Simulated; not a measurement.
NiH₂O₂ in space group P-3m1 (No. 164; Ni on 1a, H on 2d, O on 2d) at seven volumes, plane-wave PAW PBE, shape and atoms relaxed at each. One row is withheld.

```
V (Å³/atom)  P (GPa)  gap on the k-mesh (eV)
-----------  -------  ----------------------
7.432           4.83                    1.15
7.677              ?                       ?
7.922           1.11                    1.17
8.167           0.00                    1.18
8.412          -0.73                    1.18
8.657          -1.12                    1.18
8.902          -1.18                    1.18
```

**Question.** Fit the shown pressures and predict the withheld one.

**Answer.** P = (3/2)B₀(x^(7/2) − x^(5/2))[1 + (3/4)(B′ − 4)(x − 1)] with x = (V₀/V)^(2/3). Least squares on the six rows gives V₀ = 8.165 Å³/atom, B₀ = 28.8 GPa, B′ = 13.89. At V = 7.677, x = 1.0419 and P = 2.63 GPa. The run itself gave 2.68 GPa.

**Question.** Do the same for the gap.

**Answer.** A parabola in y = ln(V/V₀) gives E_g = 1.18 + (0.2)y + (-2)y² eV; at y = -0.0616 that is 1.16 eV. The run gave 1.16 eV. All rows use a 10×10×6 k-mesh; near the equilibrium volume a 9×9×5 mesh gives 1.22 eV instead of 1.18 eV, a shift as large as the whole trend with volume, so the trend holds for this mesh only.

This is the brucite-type structure of β-Ni(OH)₂, known as the mineral theophrastite; the first step of the workflow began from a Materials Project structure. The cell was relaxed with PBE under the symmetry of its start; its stability against distortions is not shown here. Spin order of the final state: ferromagnetic, which is not the lowest order found: of the collinear orders compared on coarse meshes, the three distinct antiferromagnetic ones all came out slightly lower in energy. No Hubbard U is applied. A crystal of weakly bound layers computed without a dispersion correction: the cell and the soft elastic constants depend strongly on that.

Potentials: the later of the program's two PAW sets.
